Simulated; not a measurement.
Here is the system:

BaTiO$_{3}$:
```
CELL_PARAMETERS angstrom
      3.92632     0.00000     0.00000
      0.00000     3.92632     0.00000
      0.00000     0.00000     3.97445
ATOMIC_POSITIONS crystal
  Ti 0.50000 0.50000 0.44110
  Ba 0.00000 0.00000 0.92873
  O  0.50000 0.50000 0.90752
  O  0.50000 0.00000 0.41433
  O  0.00000 0.50000 0.41433
```

This is the LDA-relaxed structure.

Problem. All from LDA in a plane-wave PAW code, unless another level is named. Estimate the Born charges (a third of the trace).

Solution. Ti +6.84, Ba +2.79, O -3.29 to -3.06 e.

Problem. And the largest static χ(2) component?

Solution. 36 pm/V.

Problem. What about the electronic dielectric constant ε∞ (DFPT)?

Solution. 6.55 (xx = yy), 6.03 (zz).

Space group P4mm. Symmetry was held in the LDA relaxation. At this level the phase is dynamically unstable (imaginary phonons). No spin polarisation was allowed. Scalar-relativistic: spin–orbit coupling is off unless named, which matters more the heavier the elements.

Potentials: the later of the program's two PAW sets.
